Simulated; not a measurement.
Cu (dhcp (α-La type), P6_3/mmc) at seven volumes, the unnamed program at the LDA level (PAW), shape and atoms relaxed at each. One row is withheld.

```tsv
V (Å³/atom)	P (GPa)
9.906	22.32
10.233	13.50
10.559	6.13
10.886	-0.03
11.213	-5.18
11.539	?
11.866	-13.06
```

Question: Fit the shown pressures and predict the withheld one.

Answer: P = (3/2)B₀(x^(7/2) − x^(5/2))[1 + (3/4)(B′ − 4)(x − 1)] with x = (V₀/V)^(2/3). Least squares on the six rows gives V₀ = 10.884 Å³/atom, B₀ = 187 GPa, B′ = 4.97. At V = 11.539, x = 0.9618 and P = -9.45 GPa. The run itself gave -9.48 GPa.

The first step of the workflow began from a Materials Project structure, measured or hypothetical; the Crystallography Open Database copy checked does not list it. It is not the phase usual at ambient conditions (space group No. 225). Symmetry was held in the LDA relaxation; of distortions, only those at the zone centre were tested. The run is not spin-polarised.

Potentials: the earlier of the program's two PAW sets. The files were generated under PBE; for other functionals the program regenerates the frozen cores, and for LDA and PBEsol the local potential too.
